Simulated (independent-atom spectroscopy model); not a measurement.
**X-ray reflectivity of V / LiNbO₃ / GaAs / GaN**

Simulated: specular X-ray reflectivity by Parratt recursion with Névot-Croce roughness and Henke factors; no beam divergence or background; θ is the grazing angle of incidence, not 2θ. Photon energy 17479.3 eV; layers from the top.

```tsv
layer	density (g/cm³)	thickness (nm)	roughness of its top (nm)
V	5.43	14.2	0.53
LiNbO₃	4.16	33.9	0.41
GaAs	4.65	8.02	0.65
GaN	6.15	substrate	0.82
```

(θ (°), log₁₀ R): (0.060, -0.01), (0.070, -0.01), (0.080, -0.01), (0.090, -0.02), (0.100, -0.02), (0.110, -0.02), (0.120, -0.03), (0.130, -0.05), (0.140, -0.08), (0.150, -0.26), (0.160, -0.44), (0.170, -0.63), (0.180, -0.94), (0.190, -1.50), (0.200, -1.42), (0.210, -2.40), (0.220, -1.61), (0.230, -1.71), (0.240, -2.08), (0.250, -1.63), (0.260, -1.70), (0.270, -2.23), (0.280, -2.08), (0.290, -2.01), (0.300, -2.55), (0.310, -2.87), (0.320, -2.53), (0.330, -2.87), (0.340, -3.04), (0.350, -2.61), (0.360, -2.67), (0.370, -2.83), (0.380, -2.67), (0.390, -2.68), (0.400, -2.93), (0.410, -2.97), (0.420, -2.95), (0.430, -3.29), (0.440, -3.64), (0.450, -3.37), (0.460, -3.52), (0.470, -3.94), (0.480, -3.42), (0.490, -3.27), (0.500, -3.51), (0.510, -3.55), (0.520, -3.30), (0.530, -3.35), (0.540, -3.67), (0.550, -3.77)

The reflectivity stays below one half from 0.16° on. Away from its ends the grid shows 10 minima deeper than 0.02 in log₁₀ R, and log₁₀ R is -3.8 at 0.55°. Above the critical angle this step would barely resolve the fastest fringes.
